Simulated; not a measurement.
Input:

Input:
```yaml
crystal:
  lattice:
    - [2.8486573049, 0.0, 0.0]
    - [0.0, 2.8486573049, 0.0]
    - [0.0, 0.0, 3.8520984744]
  atoms:
    - { symbol: Nb, position: [0.0, 0.0, 0.0] }
    - { symbol: Rh, position: [0.5, 0.5, 0.5] }
kpoints:
  mp_grid: { grid: [14, 14, 11] }
  band_path:
    path:
      - [[0.0, 0.0, 0.0], [0.0, 0.5, 0.0], [0.5, 0.5, 0.0], [0.0, 0.0, 0.0], [0.0, 0.0, 0.5], [0.0, 0.5, 0.5], [0.5, 0.5, 0.5], [0.0, 0.0, 0.5]]  # Γ-X-M-Γ-Z-R-A-Z
      - [[0.0, 0.5, 0.0], [0.0, 0.5, 0.5]]  # X-R
      - [[0.5, 0.5, 0.0], [0.5, 0.5, 0.5]]  # M-A
    npoints: 12
hamiltonian:
  xc: r2scan
  pseudopotentials: { kind: paw }
scf:
  n_extra_bands: 8
  convergence: { dr2_threshold: 0.0000000001 }
  occupations: { method: gaussian, width: 0.1 }
checkpoint: { write: metal.run }
output:
  forces: true
  stress: true
  eigenvalues: true
  cutoff_correction: 700 eV
  dos:
    e_range: [-15.0, 12.0]
    de: 0.05
    nscf_kmesh: { grid: [22, 22, 16] }
    projected: { site_lists: { cell: [Nb, Rh] } }
```

Output (shortened):

```
Pseudopotential: Nb, paw, valence charge 13
Pseudopotential: Rh, paw, valence charge 17
Functional definition: r2SCAN
Crystal: 2 atoms, lattice volume = 31.259 Å³
Basis set: ecut = 500 eV, 799 PW (Γ), exchange–correlation on 96×96×120 points (64 copies of the dense FFT grid, shifted against one another)
Bands: 23, of which v1, the nominal top of the filled ones, is band 15 counted from 1 (14 counted from 0)
Symmetry: 16 space group operations
Space group: P4/mmm (ITA 123), of the structure as read, at distance tolerance 3.2e-5 Å
k-points: 216 of 2156
SCF iter   1: F=—  HF=-10979.844669 eV  |F-HF|=—  |Δ(HF+E_count)|=         —  Δρ=2.33e-2  dr2=3.38e-1  dr2_τ=3.58e-2  ethr=1.77e-3  ⟨swp⟩=5.0  Hψ=21335  notcnv=0  defer=82
preconditioner: auto → none
SCF iter   2: F=—  HF=-10979.806977 eV  |F-HF|=—  |Δ(HF+E_count)|=   3.77e-2  Δρ=1.15e-2  dr2=3.09e-2  dr2_τ=2.03e-2  ethr=1.13e-3  ⟨swp⟩=2.0  Hψ=7718  notcnv=0  defer=628
SCF iter   3: F=—  HF=-10979.807665 eV  |F-HF|=—  |Δ(HF+E_count)|=   6.88e-4  Δρ=3.84e-3  dr2=1.59e-3  dr2_τ=3.83e-4  ethr=1.03e-4  ⟨swp⟩=2.4  Hψ=7071  notcnv=0  defer=628
SCF iter   4: F=—  HF=-10979.808491 eV  |F-HF|=—  |Δ(HF+E_count)|=   8.27e-4  Δρ=1.09e-3  dr2=1.05e-4  dr2_τ=3.31e-5  ethr=5.31e-6  ⟨swp⟩=2.0  Hψ=7339  notcnv=0  defer=628
SCF iter   5: F=—  HF=-10979.808595 eV  |F-HF|=—  |Δ(HF+E_count)|=   1.04e-4  Δρ=1.63e-4  dr2=4.13e-6  dr2_τ=4.54e-7  ethr=3.50e-7  ⟨swp⟩=2.2  Hψ=7381  notcnv=0  defer=628
SCF iter   6: F=—  HF=-10979.808597 eV  |F-HF|=—  |Δ(HF+E_count)|=   2.61e-6  Δρ=4.71e-5  dr2=9.50e-7  dr2_τ=5.15e-8  ethr=1.38e-8  ⟨swp⟩=2.1  Hψ=5983  notcnv=0  defer=628
SCF iter   7: F=—  HF=-10979.808596 eV  |F-HF|=—  |Δ(HF+E_count)|=   1.15e-6  Δρ=1.21e-5  dr2=4.57e-8  dr2_τ=2.29e-9  ethr=3.17e-9  ⟨swp⟩=1.2  Hψ=4503  notcnv=0  defer=628
SCF iter   8: F=—  HF=-10979.808596 eV  |F-HF|=—  |Δ(HF+E_count)|=   1.12e-8  Δρ=1.57e-6  dr2=3.01e-10  dr2_τ=4.12e-11  ethr=1.52e-10  ⟨swp⟩=2.3  Hψ=6251  notcnv=0  defer=628
SCF iter   9: F=-10979.808596 eV  HF=-10979.808596 eV  |F-HF|=0.00e0  |Δ(HF+E_count)|=  2.36e-10  Δρ=2.33e-7  dr2=1.01e-11  dr2_τ=6.55e-13  ethr=1.00e-12  ⟨swp⟩=8.3  Hψ=21642  notcnv=0
SCF 1 converged in 9 iterations: F = -10979.808596 eV  dr2 = 1.01e-11
NSCF: frozen V_eff on 111 k-points
NSCF: frozen V_eff on 702 k-points
SCF converged after 9 iterations
Free energy (F): -10979.808596 eV
Harris-Foulkes:  -10979.808596 eV  (|F-HF|=0.00e0)
Internal energy: -10979.801133 eV  (E = F + TS)
E sigma→0 (E₀):  -10979.804865 eV
Entropy (-TS):   -0.007463 eV (-3.731 meV/atom)
Estimated correction to a cutoff of 700 eV: -0.004612 eV
Fermi energy:    20.209535 eV
--- Per-component energies (eV) ---
  E_band       = -187.782171
  E_kinetic    = 967.829947
  E_local      = -2394.415589  (includes V_loc(G=0)·N_el)
  E_nonlocal   = 473.200201
  E_hartree    = 832.052186
  E_xc         = -387.352048
  E_vxc        = -552.478934  (∫ρ·V_xc dr)
  E_paw        = -6694.031080  (= ΣΔE_a)
  E_vpaw       = -382.466367  (= ΣTr[D̂ρ^β])
  E_aug_tail   = 0.000638  (compensation charges beyond the density's cutoff)
  E_vtau       = 36.443690  (kinetic-family band-sum trace: ∫τ·v_τ [+ j·A + Jᵃ·Aᵃ] dr)
  E_ewald      = -3776.522998
  E_core_change = -0.562390  (= ΣΔE_core)
  E_smearing   = -0.007463  (= −TS)
  E_closure    = 0.000000  (closes the sum)
  Σ components = -10979.808596   (vs F -10979.808596, Δ=0.00e0)
  [band-id]    e_kinetic+e_local+e_nonlocal+2·e_hartree+e_vxc+e_vpaw+e_augmentation_tail+e_vtau = -187.782041   (vs E_band -187.782171, Δ=1.29e-4)
--- Forces (eV/Å), atoms counted from 1 ---
  atom   1  Nb     0.00000000     0.00000000     0.00000000
  atom   2  Rh     0.00000000     0.00000000     0.00000000
  max |Σ_I F_I| component: 0.0 eV/Å
--- Stress (GPa, compression-positive) ---
        0.004641       0.000000       0.000000
        0.000000       0.004641       0.000000
        0.000000       0.000000       0.012368
  P = ⅓ Tr σ = 0.0072 GPa (0.072 kbar)
--- Band table (eV; the first three rows and the last of 216) ---
  k-point 0: bands = ["-60.5128", "-36.5517", "-27.6699", "-27.4567", "-27.4567", "-11.9010", "-11.3437", "-11.3437", "12.8498", "14.5765", "15.0838", "17.8958", "17.8958", "19.1781", "19.4763", "21.4357", "24.4507", "24.4507", "24.6518", "24.8332", …
  k-point 1: bands = ["-60.5128", "-36.5520", "-27.6689", "-27.4566", "-27.4566", "-11.9087", "-11.3442", "-11.3442", "12.9739", "14.6485", "15.1347", "17.9399", "17.9399", "19.0753", "19.4876", "21.2945", "24.2550", "24.2550", "24.3408", "24.8072", …
  k-point 2: bands = ["-60.5127", "-36.5530", "-27.6664", "-27.4563", "-27.4563", "-11.9293", "-11.3457", "-11.3457", "13.3347", "14.8515", "15.2834", "18.0662", "18.0662", "18.7913", "19.5185", "20.8692", "23.5893", "23.7639", "23.7639", "24.7374", …
  k-point 215: bands = ["-60.4725", "-36.3118", "-27.6666", "-27.6666", "-27.6218", "-12.2348", "-12.2348", "-11.7464", "15.8741", "16.5360", "16.7756", "16.7756", "18.3782", "18.3782", "18.9599", "20.8520", "23.1652", "26.3317", "29.3279", "30.5261", …
```

Cost: about 70 core-seconds (a rough figure) on shared cores.

The workflow started from a Materials Project entry (that database holds measured and hypothetical structures alike); the Crystallography Open Database files this formula in space group No. 123, but the cells were not matched. Its standing as an ambient phase is unchecked. Symmetry was held in the r²SCAN relaxation; whether a distortion lowers the energy is not shown. The run is not spin-polarised. Spin–orbit coupling is left out wherever it is not named.

Potentials: the later of the program's two PAW sets.

The program is a plane-wave DFT code.
